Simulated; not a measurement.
Zn (hcp (Mg type), P6_3/mmc) is relaxed with DFT-PBEsol with PAW potentials. What lattice parameters of the conventional cell result?

a = 2.588 Å, c = 4.928 Å.

Its a lies over 2 % below tabulated measurements.

The cell keeps a stress of up to 0.3 GPa. Symmetry was held in the PBEsol relaxation. Axis ratios of metals converge slowly with the k-mesh, so a and c are less sure than the volume.

Potentials: the earlier of the program's two PAW sets. The files were generated under PBE; for other functionals the program regenerates the frozen cores, and for LDA and PBEsol the local potential too.
